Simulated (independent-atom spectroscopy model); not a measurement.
**X-ray reflectivity of MgO / Pd / TiO₂ / LiF / Al₂O₃**

Calculated: specular X-ray reflectivity by Parratt recursion with Névot-Croce roughness and Henke factors; no beam divergence or background; θ is the grazing angle of incidence, not 2θ. Photon energy 8047.8 eV; layers from the top.

```
layer  density (g/cm³)  thickness (nm)  roughness of its top (nm)
  MgO             3.24            7.16                       0.46
   Pd            10.44            12.7                       0.84
 TiO₂              4.2             5.1                       0.39
  LiF             2.32            13.2                       0.94
Al₂O₃             3.95       substrate                       0.98
```

(θ (°), log₁₀ R): (0.080, 0.00), (0.110, -0.01), (0.140, -0.01), (0.170, -0.01), (0.200, -0.01), (0.230, -0.02), (0.260, -0.03), (0.290, -0.04), (0.320, -0.06), (0.350, -0.10), (0.380, -0.17), (0.410, -0.30), (0.440, -0.49), (0.470, -0.78), (0.500, -1.15), (0.530, -1.51), (0.560, -1.87), (0.590, -2.16), (0.620, -1.74), (0.650, -1.51), (0.680, -1.54), (0.710, -1.74), (0.740, -2.05), (0.770, -2.48), (0.800, -3.53), (0.830, -3.23), (0.860, -2.60), (0.890, -2.49), (0.920, -2.62), (0.950, -2.87), (0.980, -3.05), (1.010, -3.05), (1.040, -2.99), (1.070, -3.04), (1.100, -3.32), (1.130, -4.10), (1.160, -4.69), (1.190, -3.67), (1.220, -3.38), (1.250, -3.24)

The reflectivity stays below one half from 0.44° on. Away from its ends the grid shows 4 minima deeper than 0.02 in log₁₀ R, and log₁₀ R is -3.2 at 1.25°. Above the critical angle this step would barely resolve the fastest fringes.
